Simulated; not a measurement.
**Calculated with an electronic-structure code: MnGaS$_{2}$Br, settings compared**

input.yaml:

```yaml
crystal:
  lattice:
    - [0.0, 3.694791, 0.0]
    - [6.07771, -1.847396, 0.0]
    - [0.160499, 0.0, -9.19504]
  atoms:
    - { symbol: Mn, position: [0.0, 0.0, 0.5] }
    - { symbol: Ga, position: [0.291, 0.582, 0.8094] }
    - { symbol: Ga, position: [0.709, 0.418, 0.1906] }
    - { symbol: S, position: [0.924, 0.848, 0.757] }
    - { symbol: S, position: [0.076, 0.152, 0.243] }
    - { symbol: Br, position: [0.366, 0.732, 0.4299] }
    - { symbol: Br, position: [0.634, 0.268, 0.5701] }
    - { symbol: S, position: [0.36, 0.72, 0.04884] }
    - { symbol: S, position: [0.64, 0.28, 0.95116] }
    - { symbol: Mn, position: [0.0, 0.0, 0.0] }
  symmetry: { tolerance: 0.0003 }
kpoints:
  mp_grid: { grid: [5, 5, 2], shift: [0, 0, 0] }
magnetization:
  spin_polarized: false
scf:
  occupations: { method: methfessel_paxton, width: 0.1051 }
hamiltonian:
  pseudopotentials: { kind: paw }
  xc: r2scan
basis:
  ecutwfc: 500
output:
  forces: true
  stress: true
  eigenvalues: true
  write_density: true
  write_potential: true
  elf: true
  volumetric_format: npy
```

Launch command:

```bash
dft run input.yaml --threads 1 --pin off --max-ram 2560MiB --backend cpu --events-out ev --progress --plain --runs-dir out
```

Origin of the cell: a known structure type with other elements, at an estimated volume, so it need not be a known compound.

Output of this run (shortened):

```
SCF iter   1: F=—  HF=-24599.242695 eV  Δρ=3.15e-2  dr2=2.92e0  dr2_τ=1.23e-1
SCF iter   2: F=—  HF=-24602.808778 eV  S|Δr|=    0.00e0  Δρ=2.16e-1  dr2=1.66e2  dr2_τ=1.18e0  defer=54  recentre
SCF iter   3: F=—  HF=-24599.417043 eV  S|Δr|=    0.00e0  Δρ=2.50e-2  dr2=1.78e0  dr2_τ=2.67e-2  defer=33
SCF iter   4: F=—  HF=-24599.431591 eV  S|Δr|=    0.00e0  Δρ=3.32e-2  dr2=3.46e0  dr2_τ=3.28e-2  defer=40
SCF iter   5: F=—  HF=-24599.445474 eV  S|Δr|=    0.00e0  Δρ=4.04e-2  dr2=5.76e0  dr2_τ=5.85e-2  defer=40
[… 15 lines left out …]
SCF iter  21: F=—  HF=-24599.439415 eV  S|Δr|=    0.00e0  Δρ=2.51e-5  dr2=1.71e-6  dr2_τ=3.50e-8  defer=48
SCF iter  22: F=—  HF=-24599.439415 eV  S|Δr|=    0.00e0  Δρ=2.82e-5  dr2=2.67e-6  dr2_τ=2.45e-8  defer=48
SCF iter  23: F=—  HF=-24599.439415 eV  S|Δr|=    0.00e0  Δρ=1.71e-5  dr2=1.15e-6  dr2_τ=1.18e-8  defer=48
SCF iter  24: F=—  HF=-24599.439415 eV  S|Δr|=    0.00e0  Δρ=5.57e-6  dr2=1.22e-7  dr2_τ=1.32e-9  defer=48
SCF iter  25: F=-24599.439415 eV  HF=-24599.439415 eV  S|Δr|=    0.00e0  Δρ=4.11e-6  dr2=2.73e-8  dr2_τ=6.04e-10
SCF 1 converged in 25 iterations: F = -24599.439415 eV  dr2 = 2.73e-8
SCF converged after 25 iterations
Stability not checked: this state was not tested for a lower state beside it, because cold or Methfessel-Paxton smearing, or corrected tetrahedra, fill the levels in a way that the test cannot read (fill_not_monotonic; […]
Free energy (F): -24599.439415 eV
Harris-Foulkes:  -24599.439415 eV  (|F-HF|=2.06e-8)
Internal energy: -24599.409129 eV  (E = F + TS)
E sigma→0 (E₀):  -24599.431844 eV
Entropy (-TS):   -0.030286 eV (-3.029 meV/atom)
Fermi energy:    6.918807 eV
--- Per-component energies (eV) ---
  E_band       = -875.321194
  E_kinetic    = 1518.961644
  E_local      = -10684.578060  (includes V_loc(G=0)·N_el)
  E_nonlocal   = 1597.825278
  E_hartree    = 4597.649439
  E_xc         = -1202.068014
  E_vxc        = -1032.144463  (∫ρ·V_xc dr)
  E_paw        = -13609.299625  (= ΣΔE_a)
  E_vpaw       = -1526.149885  (= ΣTr[D̂ρ^β])
  E_aug_tail   = -0.000087  (compensation charges beyond the density's cutoff)
  E_vtau       = 55.463163  (kinetic-family band-sum trace: ∫τ·v_τ [+ j·A + Jᵃ·Aᵃ] dr)
  E_ewald      = -6815.272024
  E_core_change = -2.627680  (= ΣΔE_core)
  E_smearing   = -0.030286  (= −TS)
  Σ components = -24599.439415   (vs F -24599.439415, Δ=0.00e0)
[… 6 lines left out …]
  atom   6  Br     0.765456    -0.000000    -0.500016
  atom   7  Br    -0.765456     0.000000     0.500016
  atom   8  S      1.309039    -0.000000    -0.292488
  atom   9  S     -1.309039     0.000000     0.292488
  atom  10  Mn     0.000000     0.000000     0.000000
  max |Σ_I F_I| component: 0.0 eV/Å
--- Stress (GPa, compression-positive) ---
       -9.564322      -0.000000      -0.333041
       -0.000000     -10.219772       0.000000
       -0.333043       0.000000      -8.089833
  P = ⅓ Tr σ = -9.2913 GPa (-92.913 kbar)
```

The same input was run again with these changes:

1. `hamiltonian.pseudopotentials` { kind: paw } → { kind: paw, source: jth }; `magnetization` { spin_polarized: false } → { spin_polarized: true } (starts: random); `accuracy` default → low; typed moments: Mn1 0.5, Ga2 -2, Ga3 -2, S4 0.5, S5 -1, Br6 2, Br7 -2, S8 -4, S9 0.5, Mn10 -0.5
2. `scf.initial_density.chi_scale` default → 0.1
3. `basis.xc_grid` default → 2
4. `scf.max_iter` default → many

```tsv
run	end	SCF iterations	P (GPa)	max force component (eV/Å)	moment (μB)	ΔE(σ→0) (meV/atom)
base	converged	25	-9.29	1.309	–	0
1	converged	25	-1.00	1.180	0.64	–
2	converged	30	-9.29	1.309	–	0.00
3	converged	23	-9.29	1.309	–	0.02
4	input refused	0	–	–	–	–
```

Energies are compared only where functional, datasets, charge and starting cell are the same.

Not properties of the system: run 1 (too coarse or loose: `accuracy` = low).

Caveats of the base run: no spin polarisation, so a magnetic state may lie lower; the k mesh is coarse if the cell is a metal.

Run 1: one start, so the magnetic state may not be the lowest; the cutoff lies below the datasets' advice; typed moments were cut to what the open shells hold.

Time of the base run: 46 s of wall time on 1 CPU thread(s) of a shared host, from the program's own first density.
